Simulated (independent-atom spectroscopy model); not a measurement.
X-ray reflectivity of In / Si₃N₄ / Si

Simulated: specular X-ray reflectivity by Parratt recursion with Névot-Croce roughness and Henke factors; no beam divergence or background; θ is the grazing angle of incidence, not 2θ. Photon energy 6930.3 eV; layers from the top.

```
layer  density (g/cm³)  thickness (nm)  roughness of its top (nm)
   In              7.3            2.97                       0.97
Si₃N₄             2.98            23.2                       0.54
   Si             2.33       substrate                       0.14
```

(θ (°), log₁₀ R): (0.090, -0.03), (0.130, -0.04), (0.170, -0.06), (0.210, -0.07), (0.250, -0.10), (0.290, -0.22), (0.330, -0.73), (0.370, -0.87), (0.410, -0.94), (0.450, -1.21), (0.490, -1.37), (0.530, -1.37), (0.570, -1.45), (0.610, -1.65), (0.650, -1.81), (0.690, -1.83), (0.730, -1.87), (0.770, -2.01), (0.810, -2.20), (0.850, -2.31), (0.890, -2.32), (0.930, -2.39), (0.970, -2.56), (1.010, -2.76), (1.050, -2.86), (1.090, -2.87), (1.130, -2.95), (1.170, -3.15), (1.210, -3.41), (1.250, -3.53), (1.290, -3.51), (1.330, -3.57), (1.370, -3.80), (1.410, -4.18), (1.450, -4.40), (1.490, -4.30), (1.530, -4.28), (1.570, -4.46), (1.610, -4.89), (1.650, -5.60), (1.690, -5.41), (1.730, -5.01), (1.770, -4.89), (1.810, -4.98), (1.850, -5.32), (1.890, -6.02), (1.930, -5.57), (1.970, -5.12), (2.010, -5.02), (2.050, -5.18), (2.090, -5.67), (2.130, -5.96), (2.170, -5.42), (2.210, -5.20), (2.250, -5.27), (2.290, -5.64), (2.330, -6.33), (2.370, -5.86), (2.410, -5.50), (2.450, -5.47)

The reflectivity stays below one half from 0.33° on. Away from its ends the grid shows 5 minima deeper than 0.02 in log₁₀ R, and log₁₀ R is -5.5 at 2.45°.
